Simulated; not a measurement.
CdTe:
```yaml
crystal:
  lattice:
    - [3.70283, 0.00000, 0.00000]
    - [0.00000, 3.70283, 0.00000]
    - [0.00000, 0.00000, 3.70283]
  atoms:
    - { symbol: Cd, position: [0.00000, 0.00000, 0.00000] }
    - { symbol: Te, position: [0.50000, 0.50000, 0.50000] }
```

Relaxed with PBEsol. Special points in fractions of this cell's reciprocal vectors: Γ (0.000, 0.000, 0.000); X (0.000, 0.500, 0.000); M (0.500, 0.500, 0.000); R (0.500, 0.500, 0.500).

Q: List the band energies nearest the Fermi level at these points for DFT-PBEsol with spin–orbit coupling with PAW potentials.

A: In eV from the Fermi level; about four levels below and three above (degenerate sets whole), none deeper than 8.9 eV; points with the same levels are listed once.

```
k                    below                above
-  -----------------------  -------------------
Γ  -0.74 -0.74 -0.74 -0.74  4.91 4.91 4.91 4.91
X  -8.05 -8.05 -6.19 -6.19  0.10 0.10 0.85 0.85
M  -4.43 -4.43 -2.11 -2.11  0.78 0.78 6.62 6.62
R  -2.10 -2.10 -2.10 -2.10  0.48 0.48 0.55 0.55
```

Space group Pm-3m (CsCl type). The start of the workflow was typed in or built on a structure type; neither database checked (COD, Materials Project) lists it. It is not the phase usual at ambient conditions (space group No. 216). Symmetry was held in the PBEsol relaxation. At this level the phase is mechanically unstable.

Potentials: the earlier of the program's two PAW sets. The files were generated under PBE; for other functionals the program regenerates the frozen cores, and for LDA and PBEsol the local potential too.
